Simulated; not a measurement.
Question: OsN3 (ReO3 type, Pm-3m) is relaxed with DFT-PBE with PAW potentials. What lattice parameters of the conventional cell result?

Answer: a = 3.816 Å.

These are the values of the symmetrised cell.

Question: Is it a metal or does it have a gap at this level?

Answer: No gap at this level.

The start of the workflow was typed in or built on a structure type; neither database checked (COD, Materials Project) lists it. Whether it is the stable phase at ambient conditions was not checked. Symmetry was held in the PBE relaxation; its stability against distortions is not shown here. The workflow began spin-polarised and ended with only a small net moment, 0.16 μB per cell, mostly on N. The cell computed holds one Os atom, so no antiferromagnetic order between Os sites was within reach. Its formation energy is positive at this level, so the cell may be metastable or incomplete. Scalar-relativistic: spin–orbit coupling is off unless named, which matters more the heavier the elements.

Potentials: the earlier of the program's two PAW sets.
